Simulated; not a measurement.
BeF₂:
```cif
data_Be3F6
_chemical_formula_sum 'Be3 F6'
_space_group_name_H-M_alt 'P3121'
_space_group_IT_number 152
_space_group_name_Hall 'P 31 2"'
_cell_length_a 4.68159
_cell_length_b 4.68159
_cell_length_c 5.14045
_cell_angle_alpha 90.000
_cell_angle_beta 90.000
_cell_angle_gamma 120.000
loop_
_atom_site_label
_atom_site_type_symbol
_atom_site_symmetry_multiplicity
_atom_site_Wyckoff_symbol
_atom_site_fract_x
_atom_site_fract_y
_atom_site_fract_z
_atom_site_occupancy
Be1 Be 3 a 0.53694 0.53694 0.00000 1
F1 F 6 c 0.41264 0.27874 0.22263 1
```

Relaxed with r²SCAN.

**Question.** Give the optical modes at the zone centre with their infrared and Raman activity from DFPT, plane-wave PAW r²SCAN.

**Answer.** Transverse frequencies, without the LO–TO term; a row sums one degenerate level.

```tsv
ω (cm⁻¹)	degeneracy	IR ((D/Å)²/amu)	Raman (Å⁴/amu)	activity	symmetry
97	2	0.00	0.058	Raman	E
180	1	0.00	0.63	Raman	A1
196	2	0.07	0	IR	E
268	1	0.57	0	IR	A2
308	2	0.16	0.098	IR+Raman	E
311	1	0.00	1.0	Raman	A1
369	1	0.00	1.0	Raman	A1
388	2	6.11	0.073	IR+Raman	E
427	1	3.09	0	IR	A2
600	2	0.11	0	IR	E
766	2	56.26	0	IR	E
767	1	30.87	0	IR	A2
768	1	0.00	0	silent	A1
820	2	0.73	0.10	IR+Raman	E
827	1	0.28	0	IR	A2
878	2	3.53	0.23	IR+Raman	E
```

**Question.** How high does the top mode go among those that the LO–TO term moves?

**Answer.** 996 cm⁻¹ for q along x, 996 cm⁻¹ for q along y, 994 cm⁻¹ for q along z.

Space group P3_121. The first step of the workflow began from a Materials Project structure, measured or hypothetical; the Crystallography Open Database files this formula in space group No. 152, but the cells were not matched. Its standing as an ambient phase is unchecked. The cell was relaxed with r²SCAN under the symmetry of its start; its stability against distortions is not shown here.

Potentials: the earlier of the program's two PAW sets. The files were generated under PBE; for other functionals the program regenerates the frozen cores, and for LDA and PBEsol the local potential too.
